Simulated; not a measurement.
## Th2CN

The computed numbers are results of PBEsol, scalar-relativistic (no spin polarisation) in a plane-wave PAW code at 420 eV, Γ-centred 10×10×10 mesh, 0.05 eV Gaussian smearing. The datasets are the program's generated set soft_2.

```cif
data_structure
_symmetry_space_group_name_H-M 'P 1'
_symmetry_Int_Tables_number 1
_cell_length_a 6.3739
_cell_length_b 6.3739
_cell_length_c 6.3739
_cell_angle_alpha 33.858
_cell_angle_beta 33.858
_cell_angle_gamma 33.858
_cell_volume 71.63
loop_
_atom_site_label
_atom_site_type_symbol
_atom_site_fract_x
_atom_site_fract_y
_atom_site_fract_z
_atom_site_occupancy
C1 C 0.00000 0.00000 0.00000 1
N1 N 0.50000 0.50000 0.50000 1
Th1 Th 0.24932 0.24932 0.24932 1
Th2 Th 0.75068 0.75068 0.75068 1
```

The chain of runs began from a structure of the Materials Project database, expanded in volume; all values here are this work's own. Such entries can be computed or ordered models and not known phases.

```yaml
Space_group: R-3m (No. 166)
Volume: 17.91 Å³/atom
Band_gap: zero (metallic)
f_electrons_orthogonalised_atomic_orbitals: Th 0.57
```

(1) What does PBEsol give for the density of states at the Fermi level?

(2) Fill in the formation energy from the elements (0 K, uncorrected) (PBEsol).

Answers:

(1) 0.34 states/(eV·atom).

(2) -0.98 eV/atom.

The calculation's cell holds 33 valence electrons, an odd number. Without magnetic order each band takes two, so one stays part-filled and the crystal must be a metal. (Only strong correlation, outside this picture, could make a Mott insulator of it.)

For elements this heavy, spin–orbit coupling would shift levels and gaps; it isn't included here. Spin polarisation wasn't tried.

Timing: a run of the PBEsol single point behind this (4 atoms in its input) took 24 s (wall time) on 4 threads (processor not recorded). The command was `dft run input.yaml --threads 4 --pin off --max-ram 4096MiB --backend cpu --events-out ev --progress --plain --runs-dir out`. The program was a development build.
